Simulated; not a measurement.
Re:
```yaml
crystal:
  lattice:
    - [1.37639, 0.79466, 6.65710]
    - [-1.37639, 0.79466, 6.65710]
    - [0.00000, -1.58932, 6.65710]
  atoms:
    - { symbol: Re, position: [0.00000, 0.00000, 0.00000] }
    - { symbol: Re, position: [0.22222, 0.22222, 0.22222] }
    - { symbol: Re, position: [0.77778, 0.77778, 0.77778] }
```

Relaxed with PBEsol. Special points in fractions of this cell's reciprocal vectors: Γ (0.000, 0.000, 0.000); T (0.500, 0.500, 0.500); H2 (0.824, 0.176, 0.500); H0 (0.500, -0.176, 0.176); L (0.500, 0.000, 0.000); S0 (0.338, -0.338, 0.000); S2 (0.662, 0.000, 0.338); F (0.500, 0.000, 0.500).

Task: List the band energies nearest the Fermi level at these points for PBEsol (plane waves, PAW).

Result: In eV from the Fermi level; about four levels below and three above (degenerate sets whole), none deeper than 8.9 eV; points with the same levels are listed once.

```csv
k,below,above
Γ,-1.57 -1.57 -1.17 -1.17,0.58 0.58 2.65 2.65
T,-1.63 -1.63 -1.26 -1.26,0.58 1.15 1.15
H2,-2.28 -2.16 -2.15 -0.15,0.26 1.94 3.19
L,-2.10 -2.07 -1.56 -0.27,1.85 1.90 1.97
S0,-2.26 -2.21 -2.19 -0.14,0.27 1.95 3.18
F,-1.01 -1.00 -0.94 -0.63,1.55 3.99 4.15
```

Space group R-3m (9R (Sm type)). The first step of the workflow began from a Materials Project structure, measured or hypothetical; the Crystallography Open Database copy checked does not list it. It is not the phase usual at ambient conditions (space group No. 194). The PBEsol relaxation kept the symmetry of its start; whether a distortion lowers the energy is not shown. The run is not spin-polarised. Spin–orbit coupling is left out wherever it is not named.

Potentials: the later of the program's two PAW sets.
